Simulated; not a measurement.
# P$_{3}$Ir$_{2}$ in the program, settings compared

The input file (plane waves):

```yaml
crystal:
  lattice:
    - [5.629939, 0.0, 0.0]
    - [2.814969, -6.932516, 0.0]
    - [1.415954, 0.0, -4.258992]
  atoms:
    - { symbol: Ir, position: [0.1086, 0.7828, 0.0] }
    - { symbol: Ir, position: [0.8914, 0.2172, 0.0] }
    - { symbol: Ir, position: [0.5, 0.5, 0.5] }
    - { symbol: Ir, position: [0.0, 0.5, 0.5] }
    - { symbol: P, position: [0.6848, 0.0, 0.526] }
    - { symbol: P, position: [0.3152, 0.0, 0.474] }
    - { symbol: P, position: [0.5526, 0.2422, 0.8188] }
    - { symbol: P, position: [0.2052, 0.2422, 0.1812] }
    - { symbol: P, position: [0.4474, 0.7578, 0.1812] }
    - { symbol: P, position: [0.7948, 0.7578, 0.8188] }
  symmetry: { tolerance: 0.0003 }
kpoints:
  mp_grid: { grid: [4, 4, 4], shift: [0, 0, 0] }
magnetization:
  spin_polarized: false
scf:
  occupations: { method: fermi_dirac, width: 0.0711 }
hamiltonian:
  pseudopotentials: { kind: paw }
  xc: pbe
basis:
  ecutwfc: 420
output:
  forces: true
  stress: true
  eigenvalues: true
  write_density: true
  write_potential: true
  elf: true
  volumetric_format: npy
```

Launch command:

```bash
dft run input.yaml --threads 1 --pin off --max-ram 2560MiB --backend cpu --events-out ev --progress --plain --runs-dir out
```

Origin of the cell: a known structure type with other elements, at an estimated volume, so it need not be a known compound.

Output of this run (shortened):

```
Pseudopotentials: kind: paw
Pseudopotential: Ir, paw, valence charge 17, recommended cutoff 420 eV (normal), Ir.paw
Pseudopotential: P, paw, valence charge 5, recommended cutoff 420 eV (normal), P.paw
Functional definition: PBE
  exchange = pbe_x(kappa = kappa, mu = beta*pi^2/3)
  correlation = pbe_c(beta = beta)
Crystal: 10 atoms, lattice volume = 166.227 Å³
Basis set: ecut = 420 eV, 3257 PW (Γ), exchange–correlation on 80×108×60 points (8 copies of the dense FFT grid, shifted against one another)
Bands: 59, of which v1, the nominal top of the filled ones, is band 49 counted from 1 (48 counted from 0)
Symmetry: 4 space group operations
Space group: C2/m (ITA 12), of the structure as read, at distance tolerance 1.6e-3 Å
k-points: 24 of 64
[… 4 lines left out …]
Initial density: superposition of atomic densities (neutral atoms: chi_scale 0, normalization atom), corrected by the library's trained network
Functional: x = pbe(κ = 0.804, μ = 0.219515), c = pbe(β = 0.066725)
SCF iter   1: F=—  HF=-52273.331978 eV  Δρ=1.32e-2  dr2=4.83e-1  defer=22
SCF iter   2: F=—  HF=-52273.297208 eV  Δρ=5.78e-3  dr2=1.38e-1  defer=31
SCF iter   3: F=—  HF=-52273.285335 eV  Δρ=1.43e-3  dr2=1.01e-2  defer=31
SCF iter   4: F=—  HF=-52273.284840 eV  Δρ=3.53e-4  dr2=4.45e-4  defer=31
SCF iter   5: F=—  HF=-52273.284823 eV  Δρ=1.05e-4  dr2=6.19e-5  defer=31
SCF iter   6: F=—  HF=-52273.284809 eV  Δρ=3.58e-5  dr2=3.76e-6  defer=37
SCF iter   7: F=—  HF=-52273.284809 eV  Δρ=1.06e-5  dr2=3.45e-7  defer=37
SCF iter   8: F=-52273.284809 eV  HF=-52273.284809 eV  Δρ=3.57e-6  dr2=3.98e-8
SCF 1 converged in 8 iterations: F = -52273.284809 eV  dr2 = 3.98e-8
SCF converged after 8 iterations
Free energy (F): -52273.284809 eV
Harris-Foulkes:  -52273.284809 eV  (|F-HF|=1.54e-8)
Internal energy: -52273.146029 eV  (E = F + TS)
E sigma→0 (E₀):  -52273.215419 eV
Entropy (-TS):   -0.138780 eV (-13.878 meV/atom)
Fermi energy:    13.125073 eV
--- Per-component energies (eV) ---
  E_band       = -893.026741
  E_kinetic    = 2932.166787
  E_local      = -8346.234340  (includes V_loc(G=0)·N_el)
  E_nonlocal   = 497.200469
  E_hartree    = 3283.675239
  E_xc         = -1443.408358
  E_vxc        = -1568.012128  (∫ρ·V_xc dr)
  E_paw        = -40311.659571  (= ΣΔE_a)
  E_vpaw       = -975.502515  (= ΣTr[D̂ρ^β])
  E_aug_tail   = 0.000264  (compensation charges beyond the density's cutoff)
  E_ewald      = -8884.886519
  E_smearing   = -0.138780  (= −TS)
  Σ components = -52273.284809   (vs F -52273.284809, Δ=0.00e0)
--- Forces (eV/Å), atoms counted from 1 ---
  atom   1  Ir    -0.000000    -0.654198    -0.000000
  atom   2  Ir     0.000000     0.654198     0.000000
  atom   3  Ir     0.000000     0.000000     0.000000
[… 2 lines left out …]
  atom   6  P     -0.390417     0.000000    -2.414879
  atom   7  P      0.516191    -0.725036     0.054909
  atom   8  P     -0.516191    -0.725036    -0.054909
  atom   9  P     -0.516191     0.725036    -0.054909
  atom  10  P      0.516191     0.725036     0.054909
  max |Σ_I F_I| component: 4.37e-16 eV/Å
--- Stress (GPa, compression-positive) ---
        9.848688      -0.000000      -7.393809
       -0.000000       2.905220       0.000000
       -7.393809       0.000000      -1.165071
  P = ⅓ Tr σ = 3.8629 GPa (38.629 kbar)
```

The same input was run again with these changes:

1. `kpoints.mp_grid.grid` [4, 4, 4] → [5, 5, 5]; `basis.ecutwfc` 420 → "29.4 Ry"
2. `scf.lower_state_search` default → standard; `scf.occupations.method` fermi_dirac → methfessel_paxton; `scf.occupations.width` 0.0711 → 0.2
3. `scf.n_extra_bands` default → 16; typed moments: none
4. `scf.n_extra_bands` default → 0; `scf.occupations` { method: fermi_dirac, width: 0.0711 } → { method: fermi_dirac, width: 0.3 }; `scf.max_iter` default → 80

```csv
run,end,SCF iterations,P (GPa),max force component (eV/Å),gap on mesh (eV),moment (μB),ΔE(σ→0) (meV/atom)
base,converged,8,3.86,2.415,none,–,0
1,converged,8,3.90,2.419,none,–,1.94
2,converged,8,3.75,2.425,–,–,0.17
3,converged,8,3.86,2.415,none,–,0.00
4,input refused,0,–,–,–,–,–
```

Energies are compared only where functional, datasets, charge and starting cell are the same.


Caveats of the base run: no moments, though an odd count or open d shells may carry them; no spin-orbit coupling, though heavy elements are present; the k mesh is coarse if the cell is a metal.

Run 1: the cutoff lies below the datasets' advice.
Run 2: wide smearing.

Time of the base run: 25 s on 1 thread of Arm Neoverse V1 (shared host), peak memory 0.47 GiB, from the program's own first density.
